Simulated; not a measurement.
LaTeCl:
```
LaTeCl
1.0
    4.43973     0.00000     0.00000
    0.00000     4.43973     0.00000
    0.00000     0.00000     8.12276
La Te Cl
2 2 2
Direct
  0.00000   0.50000   0.76064
  0.50000   0.00000   0.23936
  0.00000   0.50000   0.36154
  0.50000   0.00000   0.63846
  0.00000   0.00000   0.00000
  0.50000   0.50000   0.00000
```

Cartesian axes are those of the cell as given.

### Question
Give the high-frequency dielectric tensor and the Born effective charge tensors of the independent atoms from DFPT, LDA (plane waves, PAW).

### Answer

ε∞:
```
9.60  0.00  0.00
0.00  9.60  0.00
0.00  0.00  7.94
```
Z* of atom 1 (La), rows: field, columns: displacement, in e:
```
4.26  0.00  0.00
0.00  4.26  0.00
0.00  0.00  3.96
```
Z* of atom 3 (Te), rows: field, columns: displacement, in e:
```
-2.86   0.00   0.00
 0.00  -2.86   0.00
 0.00   0.00  -1.58
```
Z* of atom 5 (Cl), rows: field, columns: displacement, in e:
```
-1.40   0.00   0.00
 0.00  -1.40   0.00
 0.00   0.00  -2.38
```

Space group P4/nmm. The workflow started from a Materials Project entry (that database holds measured and hypothetical structures alike); the Crystallography Open Database copy checked does not list it. Its standing as an ambient phase is unchecked. The cell was relaxed with LDA under the symmetry of its start; of distortions, only those at the zone centre were tested. Spin–orbit coupling is left out wherever it is not named.

Potentials: the later of the program's two PAW sets.
